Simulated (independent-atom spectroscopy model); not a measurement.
Calculated: angle-resolved photoelectron peak ratio of a uniform film on a substrate, with effective attenuation lengths from TPP-2M inelastic mean free paths (nominal band gaps) corrected for elastic scattering by the single-scattering albedo, Dirac-Hartree-Slater cross sections, magic-angle geometry in the dipole approximation. Angles are from the surface normal. Film Sc (2.73 g/cm³) on MgO (3.58 g/cm³), photon energy 9251.7 eV, peaks Sc 1s (film) and Mg 1s (substrate).

Attenuation lengths: 8.93 nm for the film peak in the film, 14.0 nm for the substrate peak in the film and 12.8 nm in the substrate.

Task: The model is R = R∞·[1 − exp(−d/(L_f cos θ))]/exp(−d/(L_s cos θ)), with L_f and L_s the lengths of the film and substrate peaks in the film, and R∞ = 4.061 the ratio of the two bulk signals. How thick is the film?

```
emission angle (°)  film/substrate ratio
                 0                  4.06
                10                  4.14
                20                  4.37
                30                  4.83
                40                  5.62
                45                  6.22
                50                  7.04
                55                  8.22
```

Result: d = 7.7 nm. At normal emission 1 − exp(−d/L_f) = 0.578 and exp(−d/L_s) = 0.578, which gives R ≈ 4.06.
